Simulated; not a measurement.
CsPbCl₃ (cubic perovskite, space group No. 221) under volume change, plane-wave PAW HSE06, scaled uniformly.

```json
[
 {"V (Å³/atom)": "33.815", "E − E(relaxed) (meV/atom)": "26.1", "P (GPa)": "2.74", "gap on the k-mesh (eV)": "2.38"},
 {"V (Å³/atom)": "34.930", "E − E(relaxed) (meV/atom)": "10.9", "P (GPa)": "1.66", "gap on the k-mesh (eV)": "2.56"},
 {"V (Å³/atom)": "36.045", "E − E(relaxed) (meV/atom)": "[?]", "P (GPa)": "[?]", "gap on the k-mesh (eV)": "[?]"},
 {"V (Å³/atom)": "37.160", "E − E(relaxed) (meV/atom)": "0.0", "P (GPa)": "0.00", "gap on the k-mesh (eV)": "2.86"},
 {"V (Å³/atom)": "38.274", "E − E(relaxed) (meV/atom)": "[?]", "P (GPa)": "[?]", "gap on the k-mesh (eV)": "[?]"},
 {"V (Å³/atom)": "39.389", "E − E(relaxed) (meV/atom)": "8.7", "P (GPa)": "-1.18", "gap on the k-mesh (eV)": "3.10"},
 {"V (Å³/atom)": "40.504", "E − E(relaxed) (meV/atom)": "18.5", "P (GPa)": "-1.63", "gap on the k-mesh (eV)": "3.19"}
]
```

Question: Fill in the missing entries.

Answer: 
- 38.274, E − E(relaxed) (meV/atom): 2.3
- 38.274, P (GPa): -0.64
- 38.274, gap on the k-mesh (eV): 2.98
- 36.045, E − E(relaxed) (meV/atom): 2.6
- 36.045, P (GPa): 0.76
- 36.045, gap on the k-mesh (eV): 2.72

Question: What does a third-order Birch–Murnaghan fit give for V₀, B₀ and B′?

Answer: V₀ = 37.16 Å³/atom, B₀ = 23.2 GPa, B′ = 4.7.

Question: How does the gap respond to pressure near equilibrium?

Answer: dE_g/d ln V ≈ 4.5 eV, so dE_g/dP = −(dE_g/d ln V)/B₀ ≈ -190 meV/GPa (for the gap sampled on this mesh).

Space group Pm-3m (cubic perovskite). This is a known high-temperature phase of the composition, computed here at zero pressure and temperature. The cell was relaxed with HSE06 under the symmetry of its start; its stability against distortions is not shown here. Scalar-relativistic: spin–orbit coupling is off unless named, which matters more the heavier the elements.

Potentials: the later of the program's two PAW sets.
